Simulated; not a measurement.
A 2-atom cell of CuI started from a crystallographic database, relaxed with r2SCAN, was run in a plane-wave code under altered settings. All numbers are computed, without spin polarisation but where a row says otherwise.

```
Cu I
1.0
     0.00000    3.01204    3.01204
     3.01204    0.00000    3.01204
     3.01204    3.01204    0.00000
Cu I
1 1
Direct
  0.25000 0.25000 0.25000
  0.00000 0.00000 0.00000
```

The base run's other keys:
```yaml
kpoints:
  mp_grid: { grid: [4, 4, 4] }
hamiltonian:
  xc: hse06
scf:
  occupations: { method: fixed }
  n_extra_bands: 4
```

It takes 13 iterations with 1067 plane waves at 420 eV and 8 k points, and leaves a mean stress of +1.63 GPa. The gap over this mesh is 2.684 eV.

Outcomes, with energy and stress as changes against the base:
```tsv
setting	outcome	ΔF (meV/atom)	Δ mean stress (GPa)	gap on the mesh (eV)	iterations
PBE hybrid, exx coeff 0.2, unscreened	converged	–	-0.1	2.926	13
scf.exx.singularity: none	converged	+1.8	0.0	2.684	13
PBE hybrid, exx coeff -0.2, omega 0.5 1/Å	refused	–	–	–	–
PBE hybrid, exx coeff 0.05, omega 0.2078 1/Å	converged	–	-0.2	1.470	12
scf.mixing.preconditioner: none	converged	0.0	0.0	2.684	13
magnetization.initial_magnetization: 2.0	refused	–	–	–	–
```
A dash marks a value that wasn't obtained or can't be compared. Stress is positive in compression.

- PBE hybrid, exx coeff 0.2, unscreened. That is 20 % exact exchange, at all ranges, against HSE06's 25 % screened at 0.208 1/Å. The mean stress moves by -0.1 GPa and the gap on the mesh by +0.242 eV (to 2.926). Totals of different functionals aren't comparable.
- scf.exx.singularity: none. The free energy moves by +1.8 meV an atom, the mean stress by 0.0 GPa and the gap on the mesh by 0.000 eV (to 2.684). 
- PBE hybrid, exx coeff -0.2, omega 0.5 1/Å. It is rejected at once. Error: invalid value for `hamiltonian.xc.exx.coeff`: must be finite and in (0, 1]; got -0.2
- PBE hybrid, exx coeff 0.05, omega 0.2078 1/Å. That is 5 % exact exchange, screened with ω = 0.2078 1/Å, against HSE06's 25 % screened at 0.208 1/Å. The mean stress moves by -0.2 GPa and the gap on the mesh by -1.214 eV (to 1.470). Totals of different functionals aren't comparable.
- magnetization.initial_magnetization: 2.0. It is rejected at once. Error: inconsistent input (scf.occupations.method, magnetization): a σ = 0 step fill (method: fixed, or a smearing width below the step floor) with no hard lock on the total moment puts the same N_el/2 bands in each spin channel, which gives a total moment of zero, but the starting moments sum to +2.0000 μB […]

Within 1 meV an atom, 0.1 GPa and 0.005 eV of the base stay: scf.mixing.preconditioner: none.

No spin-orbit coupling is included; it can move band edges with weight on the heavy atoms by tenths of an eV.

The stress of a hybrid is loosely converged in these runs.

The meshes of the hybrids are coarse, so their gaps aren't converged to the digits shown.
